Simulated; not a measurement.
Crystals of one structure type (zinc blende), relaxed and computed with LDA in a plane-wave PAW code.

```json
[
 {"crystal": "BN", "a (Å)": "3.580", "gap (eV)": "4.39", "ε∞": "4.57", "K_Hill (GPa)": "401", "B₀ by P(V) fit (GPa)": "401", "ΔH_f (eV/atom)": "-1.52"},
 {"crystal": "BP", "a (Å)": "4.491", "gap (eV)": "1.14", "ε∞": "9.18", "K_Hill (GPa)": "176", "B₀ by P(V) fit (GPa)": "176", "ΔH_f (eV/atom)": "-0.45"},
 {"crystal": "AlN", "a (Å)": "4.342", "gap (eV)": "3.25", "ε∞": "4.54", "K_Hill (GPa)": "210", "B₀ by P(V) fit (GPa)": "210", "ΔH_f (eV/atom)": "-1.64"},
 {"crystal": "GaN", "a (Å)": "4.455", "gap (eV)": "1.96", "ε∞": "5.76", "K_Hill (GPa)": "202", "B₀ by P(V) fit (GPa)": "202", "ΔH_f (eV/atom)": "-0.73"}
]
```

All cells were relaxed under the symmetry of their starts (and spin orders); stability against distortions was not tested throughout. Spin–orbit coupling is left out wherever it is not named.

Potentials: the earlier of the program's two PAW sets. The files were generated under PBE; for other functionals the program regenerates the frozen cores, and for LDA and PBEsol the local potential too.

Formation energies count from the lowest solids of the elements computed at the same level, not from gases.
